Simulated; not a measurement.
GeO₂:
Space group P3₂21 (No. 154); a = b = 4.890 Å, c = 5.615 Å, α = β = 90.00°, γ = 120.00°

| atom | site | symmetry | x | y | z |
|---|---|---|---|---|---|
| Ge | 3a | .2. | 0.5541 | 0.5541 | 0.0000 |
| O | 6c | 1 | 0.3113 | 0.3914 | 0.2486 |

Relaxed at zero pressure with the unnamed program at the LDA level (PAW).

### Question
The volume is lowered by 3 % and shape and atoms relax at that volume. What pressure results, and how do the axes share the change?

### Answer
1.3 GPa; a -1.3 %, b -1.3 %, c -0.5 %; the energy rises by 1 meV/atom.

### Question
The gap sampled on the k-mesh is 3.50 eV before. And after?

### Answer
3.51 eV.

### Question
Give the new structure.

### Answer

Space group P3₂21 (No. 154); a = b = 4.828 Å, c = 5.586 Å, α = β = 90.00°, γ = 120.00°

```csv
atom,site,symmetry,x,y,z
Ge,3a,.2.,0.5580,0.5580,0.0000
O,6c,1,0.3159,0.3871,0.2508
```

The phase is kept; no other phase was compared at this pressure.

Space group P3_221. The LDA relaxation kept the symmetry of its start; phonons on a q-mesh show no instability. Scalar-relativistic: spin–orbit coupling is off unless named, which matters more the heavier the elements.

Potentials: the later of the program's two PAW sets.
